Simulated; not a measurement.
Al in space group Fd-3m (No. 227; Al on 8a, Al on 16d) at seven volumes, PBEsol (plane waves, PAW), scaled uniformly. One row is withheld.

```tsv
V (Å³/atom)	P (GPa)
15.550	8.19
16.063	5.00
16.576	2.29
17.088	0.00
17.601	?
18.114	-3.55
18.626	-4.90
```

Task: Fit the shown pressures and predict the withheld one.

Result: P = (3/2)B₀(x^(7/2) − x^(5/2))[1 + (3/4)(B′ − 4)(x − 1)] with x = (V₀/V)^(2/3). Least squares on the six rows gives V₀ = 17.090 Å³/atom, B₀ = 69.6 GPa, B′ = 4.65. At V = 17.601, x = 0.9806 and P = -1.91 GPa. The run itself gave -1.93 GPa.

The start of the workflow was typed in or built on a structure type; neither database checked (COD, Materials Project) lists it. It is not the phase usual at ambient conditions (space group No. 225). Symmetry was held in the PBEsol relaxation. At this level the phase is dynamically unstable (imaginary phonons).

Potentials: the earlier of the program's two PAW sets. The files were generated under PBE; for other functionals the program regenerates the frozen cores, and for LDA and PBEsol the local potential too.
